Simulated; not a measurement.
ZnPdF6:
```yaml
crystal:
  lattice:
    - [2.40835, 1.39046, 4.48635]
    - [-2.40835, 1.39046, 4.48635]
    - [0.00000, -2.78092, 4.48635]
  atoms:
    - { symbol: Zn, position: [0.50000, 0.50000, 0.50000] }
    - { symbol: Pd, position: [0.00000, 0.00000, 0.00000] }
    - { symbol: F, position: [0.24118, 0.91308, 0.59900] }
    - { symbol: F, position: [0.75882, 0.08692, 0.40100] }
    - { symbol: F, position: [0.59900, 0.24118, 0.91308] }
    - { symbol: F, position: [0.40100, 0.75882, 0.08692] }
    - { symbol: F, position: [0.91308, 0.59900, 0.24118] }
    - { symbol: F, position: [0.08692, 0.40100, 0.75882] }
```

x, y and z are the axes in which the lattice vectors are written.

### Question
Give the high-frequency dielectric tensor and the Born effective charge tensors of the independent atoms from DFPT, LDA (plane waves, PAW).

### Answer

ε∞:
```
3.96  0.00  0.00
0.00  3.96  0.00
0.00  0.00  4.32
```
Z* of atom 1 (Zn), rows: field, columns: displacement, in e:
```
 2.60  -0.36   0.00
 0.36   2.60   0.00
 0.00   0.00   2.96
```
Z* of atom 2 (Pd), rows: field, columns: displacement, in e:
```
 2.95   0.62   0.00
-0.62   2.95   0.00
 0.00   0.00   2.89
```
Z* of atom 3 (F), rows: field, columns: displacement, in e:
```
-0.91  -0.48   0.58
-0.39  -0.94   0.48
 0.49   0.58  -0.98
```

Space group R-3. The first step of the workflow began from a Materials Project structure, measured or hypothetical; the Crystallography Open Database files this formula in space group No. 148, but the cells were not matched. Whether it is the stable phase at ambient conditions was not checked. Symmetry was held in the LDA relaxation; of distortions, only those at the zone centre were tested. The run is not spin-polarised. Scalar-relativistic: spin–orbit coupling is off unless named, which matters more the heavier the elements.

Potentials: the later of the program's two PAW sets.
